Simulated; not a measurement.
Si$_{3}$Mo$_{5}$, in the lowest of the structures calculated here: I4/mcm (No. 140), tI32; a = 9.6039 Å, b = 9.6039 Å, c = 4.8719 Å, α = 90.00°, β = 90.00°, γ = 90.00°; Si 8h (0.167, 0.333, 0.000); Si 4a (0.000, 0.000, 0.250); Mo 16k (0.224, 0.077, 0.000); Mo 4b (0.000, 0.500, 0.250). The numbers are results of PBEsol (plane waves to 420 eV, PAW, scalar-relativistic), not measurements. Element references, the lowest calculated here: Si (Fd-3m), Mo (Im-3m).

Problem. Estimate the formation energy of this I4/mcm form of Si3Mo5 from the elements that PBEsol returns for this input.

Solution. -0.46 eV/atom.

Problem. Is it stable against the other phases calculated?

Solution. Yes: the most favourable decomposition, Si3Mo5 → 3.5 Mo + 1.5 Si2Mo (Mo Im-3m, Si2Mo I4/mmm), costs 0.12 eV/atom.

Problem. Over what range of chemical potentials is Si3Mo5 stable among the phases calculated here? Give the corners of its window as Δμ = μ − μ(element).

Solution. 
```csv
in equilibrium with,Δμ(Mo) (eV),Δμ(Si) (eV)
Mo,0.0,-1.2
Si2Mo,-0.3,-0.8
```

At every corner Σ nΔμ equals the formation energy, about -3.7 eV per formula unit; the corners carry the error of several atoms' energies, a few 0.01 eV.

Hull of the energies calculated here, no anion corrections, zero temperature, no zero-point energy; an uncalculated phase could lie lower. The known compound SiMo3 (A15), which lies between Mo and Si3Mo5, was not calculated: where it is stable, it takes the place of Mo as the neighbour on the Mo-rich side, which narrows the window and lowers the cost of decomposition. Values are rounded to 0.01 eV/atom. The compounds carry no spin polarisation.
